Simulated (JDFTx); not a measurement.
An input for JDFTx (a modified build) (Li(110), linear PCM (GLSSA13), water, 1 M KF; bohr, hartree) and the course of its log:

```
lattice \
  8.1894305172 0.0000000000 0.0000000000 \
  0.0000000000 5.7908018465 0.0000000000 \
  0.0000000000 0.0000000000 41.7629473542
coords-type Lattice
ion Li 0.0000000000 0.0000000000 -0.1386588400 0
ion Li 0.5000000000 0.5000000000 -0.0693294200 0
ion Li 0.0000000000 0.0000000000 0.0000000000 0
ion Li 0.5000000000 0.5000000000 0.0693294200 0
ion Li 0.0000000000 0.0000000000 0.1386588400 0
ion-species pseudo/li_pbe_v1.4.upf
elec-cutoff 20 100
elec-ex-corr gga-PBE
coulomb-interaction Slab 001
coulomb-truncation-embed 0 0 0
kpoint-folding 6 8 1
elec-smearing Fermi 0.01
elec-n-bands 18
electronic-scf nIterations 100 energyDiffThreshold 1e-08
fluid LinearPCM
pcm-variant GLSSA13
fluid-solvent H2O
fluid-cation K+ 1
fluid-anion F- 1
fluid-minimize nIterations 400 knormThreshold 1e-11
wavefunction read vac.wfns
elec-initial-eigenvals vac.eigenvals
dump-name f0.$VAR
dump End State Ecomponents EigStats BandEigs Forces ElecDensity IonicPositions Fillings Kpoints Dtot FluidDebug BoundCharge FluidDensity
```

```
[one cycle in 5 is shown, and the last three; fluid-solver lines are left out]
	FillingsUpdate:  mu: -0.089346339  nElectrons: 15.000000
SCF: Cycle:  0   F: -36.177652823685406   dF: -1.172e-02   |Residual|: 1.135e-02   |deigs|: 4.352e-03
	FillingsUpdate:  mu: -0.003180104  nElectrons: 15.000000
SCF: Cycle:  5   F: -35.807078249171454   dF: +3.699e-01   |Residual|: 5.425e-02   |deigs|: 2.570e-02
	FillingsUpdate:  mu: -0.055877921  nElectrons: 15.000000
SCF: Cycle: 10   F: -36.190845812066733   dF: -1.065e-03   |Residual|: 8.796e-03   |deigs|: 2.235e-03
	FillingsUpdate:  mu: -0.033812501  nElectrons: 15.000000
SCF: Cycle: 15   F: -36.197710768141953   dF: -1.804e-03   |Residual|: 1.671e-02   |deigs|: 1.738e-02
	FillingsUpdate:  mu: -0.017907461  nElectrons: 15.000000
SCF: Cycle: 20   F: -36.147582268877805   dF: +5.091e-02   |Residual|: 2.927e-02   |deigs|: 2.174e-02
	FillingsUpdate:  mu: -0.027958950  nElectrons: 15.000000
SCF: Cycle: 25   F: -36.200803903155872   dF: -1.650e-03   |Residual|: 1.222e-02   |deigs|: 8.652e-03
	FillingsUpdate:  mu: -0.014082865  nElectrons: 15.000000
SCF: Cycle: 30   F: -36.200841586846742   dF: -2.076e-02   |Residual|: 1.482e-02   |deigs|: 5.340e-03
	FillingsUpdate:  mu: -0.019995707  nElectrons: 15.000000
SCF: Cycle: 35   F: -36.202829097332561   dF: +4.139e-03   |Residual|: 1.783e-02   |deigs|: 7.059e-03
	FillingsUpdate:  mu: -0.010937770  nElectrons: 15.000000
SCF: Cycle: 40   F: -36.181349210860482   dF: -1.492e-02   |Residual|: 2.295e-02   |deigs|: 4.770e-03
	FillingsUpdate:  mu: -0.008345885  nElectrons: 15.000000
SCF: Cycle: 45   F: -36.157936113011367   dF: -1.111e-02   |Residual|: 2.891e-02   |deigs|: 5.452e-03
	FillingsUpdate:  mu: -0.005568682  nElectrons: 15.000000
SCF: Cycle: 50   F: -36.123838491374883   dF: +1.484e-02   |Residual|: 3.515e-02   |deigs|: 1.146e-03
	FillingsUpdate:  mu: -0.022320547  nElectrons: 15.000000
SCF: Cycle: 55   F: -36.182018758765665   dF: -4.566e-02   |Residual|: 2.279e-02   |deigs|: 3.852e-03
	FillingsUpdate:  mu: -0.035991795  nElectrons: 15.000000
SCF: Cycle: 60   F: -36.217163437872131   dF: -2.759e-03   |Residual|: 1.383e-02   |deigs|: 4.202e-03
	FillingsUpdate:  mu: -0.025845771  nElectrons: 15.000000
SCF: Cycle: 65   F: -36.177634744466964   dF: +1.364e-02   |Residual|: 2.524e-02   |deigs|: 3.030e-03
	FillingsUpdate:  mu: -0.036978854  nElectrons: 15.000000
SCF: Cycle: 70   F: -36.200309957513078   dF: -3.803e-02   |Residual|: 2.185e-02   |deigs|: 3.771e-03
	FillingsUpdate:  mu: -0.047174797  nElectrons: 15.000000
SCF: Cycle: 75   F: -36.205339703873136   dF: +8.906e-04   |Residual|: 2.363e-02   |deigs|: 4.104e-03
	FillingsUpdate:  mu: -0.031904079  nElectrons: 15.000000
SCF: Cycle: 80   F: -36.212331581489927   dF: -1.148e-01   |Residual|: 1.932e-02   |deigs|: 1.959e-02
	FillingsUpdate:  mu: -0.038624181  nElectrons: 15.000000
SCF: Cycle: 85   F: -36.170005641627434   dF: -2.201e-02   |Residual|: 3.419e-02   |deigs|: 1.304e-02
	FillingsUpdate:  mu: -0.032493740  nElectrons: 15.000000
SCF: Cycle: 90   F: -36.212855409101891   dF: -1.249e-02   |Residual|: 1.916e-02   |deigs|: 9.860e-03
	FillingsUpdate:  mu: -0.022513838  nElectrons: 15.000000
SCF: Cycle: 95   F: -36.158140506666427   dF: +2.390e-02   |Residual|: 3.633e-02   |deigs|: 6.701e-03
	FillingsUpdate:  mu: -0.033464182  nElectrons: 15.000000
SCF: Cycle: 97   F: -36.207789107528448   dF: +2.632e-03   |Residual|: 2.302e-02   |deigs|: 5.332e-03
	FillingsUpdate:  mu: -0.039473505  nElectrons: 15.000000
SCF: Cycle: 98   F: -36.208372550583697   dF: -5.834e-04   |Residual|: 2.492e-02   |deigs|: 8.311e-03
	FillingsUpdate:  mu: -0.044971491  nElectrons: 15.000000
SCF: Cycle: 99   F: -36.175173232502502   dF: +3.320e-02   |Residual|: 3.277e-02   |deigs|: 7.958e-03
SCF: None of the convergence criteria satisfied after 100 iterations.
IonicMinimize: Iter:   0  F: -36.175173232502502  |grad|_K:  0.000e+00
IonicMinimize: Converged (|grad|_K<1.000000e-04).
```

This run gave no converged result. The electronic loop ended without meeting its threshold, so the last energy, levels and forces aren't results.
